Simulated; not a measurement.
# Zone-centre modes in K2AgBiCl6

Method: DFT PBE, scalar-relativistic, plane waves, PAW. Cutoff 420 eV, Γ-centred 6×6×6 k-points, Gaussian smearing of 0.05 eV. Spin–orbit coupling is left out, which can shift energies with elements as heavy as these. No spin polarisation.

The undisturbed cell (relaxed at this level; it needn't be the usual structure):

```
CELL_PARAMETERS angstrom
0.00000 5.41315 5.41315
5.41315 0.00000 5.41315
5.41315 5.41315 0.00000
ATOMIC_POSITIONS crystal
K 0.75000 0.75000 0.75000
K 0.25000 0.25000 0.25000
Ag 0.50000 0.50000 0.50000
Bi 0.00000 0.00000 0.00000
Cl 0.74913 0.25087 0.25087
Cl 0.25087 0.25087 0.74913
Cl 0.25087 0.74913 0.74913
Cl 0.25087 0.74913 0.25087
Cl 0.74913 0.25087 0.74913
Cl 0.74913 0.74913 0.25087
```

Harmonic modes by finite displacements of 0.02 Å, without the LO–TO term.

At this geometry, is the structure stable against these modes?

No: 9 modes are unstable, the strongest at 61i cm⁻¹.

List the wavenumbers in cm⁻¹.

61i, 61i, 61i, 46i, 46i, 46i, 37i, 37i, 37i, 0, 0, 0, 32, 32, 32, 66, 66, 66, 103, 103, 103, 103, 103, 103, 197, 197, 197, 202, 202, 269.

Cost: 1 run of about 5.8 core-minutes, on Arm Neoverse V2 (shared hosts).